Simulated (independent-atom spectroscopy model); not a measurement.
# X-ray reflectivity of Ag / Si

Model calculation of the specular X-ray reflectivity by Parratt recursion with Névot-Croce roughness and Henke factors; no beam divergence or background; θ is the grazing angle of incidence, not 2θ. Photon energy 8047.8 eV; layers from the top.

```csv
layer,density (g/cm³),thickness (nm),roughness of its top (nm)
Ag,9.7,15.6,0.58
Si,2.33,substrate,0.54
```

| θ (°) | log₁₀ R |
| --- | --- |
| 0.1 | -0.02 |
| 0.15 | -0.03 |
| 0.2 | -0.04 |
| 0.25 | -0.06 |
| 0.3 | -0.08 |
| 0.35 | -0.12 |
| 0.4 | -0.21 |
| 0.45 | -0.51 |
| 0.5 | -1.48 |
| 0.55 | -1.29 |
| 0.6 | -1.26 |
| 0.65 | -1.69 |
| 0.7 | -2.69 |
| 0.75 | -2.23 |
| 0.8 | -1.97 |
| 0.85 | -2.11 |
| 0.9 | -2.64 |
| 0.95 | -3.62 |
| 1 | -2.88 |
| 1.05 | -2.62 |
| 1.1 | -2.72 |
| 1.15 | -3.15 |
| 1.2 | -4.21 |
| 1.25 | -3.63 |
| 1.3 | -3.23 |
| 1.35 | -3.23 |
| 1.4 | -3.53 |
| 1.45 | -4.34 |
| 1.5 | -4.58 |
| 1.55 | -3.89 |
| 1.6 | -3.75 |
| 1.65 | -3.91 |
| 1.7 | -4.44 |
| 1.75 | -5.75 |
| 1.8 | -4.66 |
| 1.85 | -4.32 |
| 1.9 | -4.34 |
| 1.95 | -4.66 |
| 2 | -5.53 |
| 2.05 | -5.73 |
| 2.1 | -4.99 |
| 2.15 | -4.84 |
| 2.2 | -5.00 |
| 2.25 | -5.50 |
| 2.3 | -7.21 |
| 2.35 | -5.84 |
| 2.4 | -5.44 |
| 2.45 | -5.44 |
| 2.5 | -5.73 |
| 2.55 | -6.52 |

The reflectivity stays below one half from 0.45° on. Away from its ends the grid shows 8 minima deeper than 0.02 in log₁₀ R, and log₁₀ R is -6.5 at 2.55°.
